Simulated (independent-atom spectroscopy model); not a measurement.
**TbB₂Os: X-ray fluorescence**

Material: TbB₂Os, density 12.292 g/cm³ (from a DFT-relaxed cell). Calculated with the Sherman equation for a thick sample under monochromatic light: primary fluorescence only, ideal detector. Only a fixed set of main lines is modelled (Kα, Kβ; from Sc Lℓ, Lη, Lα, Lβ1-4,6,15, Lγ1-3; from Gd Mα and Mβ, which are rough), and Siegbahn partners within 80 eV are merged at their weighted mean. Lines under 1 keV or 0.3 % are left out.

Conditions: 22.163 keV photons, incidence 90°, take-off 30° from the surface.

| energy (keV) | assignment | relative intensity | depth (μm) |
| --- | --- | --- | --- |
| 1.909 | Os Mα1,2 | 1.8 | 0.19 |
| 1.977 | Os Mβ | 0.57 | 0.18 |
| 5.546 | Tb Lℓ | 0.81 | 1.1 |
| 6.269 | Tb Lα1,2 | 25.8 | 1.4 |
| 6.284 | Tb Lη | 0.44 | 1.4 |
| 6.940 | Tb Lβ4 | 5.2 | 1.8 |
| 6.977 | Tb Lβ1 | 20.9 | 1.8 |
| 7.097 | Tb Lβ3 | 7.8 | 1.9 |
| 7.116 | Tb Lβ6 | 0.34 | 1.9 |
| 7.367 | Tb Lβ2,15 | 6.3 | 2.0 |
| 7.822 | Os Lℓ | 4.7 | 1.5 |
| 8.105 | Tb Lγ1 | 3.4 | 1.7 |
| 8.413 | Tb Lγ2,3 | 2.6 | 1.5 |
| 8.904 | Os Lα1,2 | 100.0 | 1.6 |
| 9.336 | Os Lη | 1.9 | 1.8 |
| 10.176 | Os Lβ4 | 11.5 | 2.2 |
| 10.217 | Os Lβ6 | 1.6 | 2.2 |
| 10.354 | Os Lβ1 | 87.2 | 2.3 |
| 10.511 | Os Lβ3 | 15.0 | 2.3 |
| 10.596 | Os Lβ2,15 | 26.8 | 2.4 |
| 12.096 | Os Lγ1 | 17.0 | 2.3 |
| 12.466 | Os Lγ2,3 | 6.4 | 2.1 |

The depth is the 1/e sampling depth of each line in this geometry.

No peak is listed for B: its lines are not excited, lie outside the range or fall under the cut.
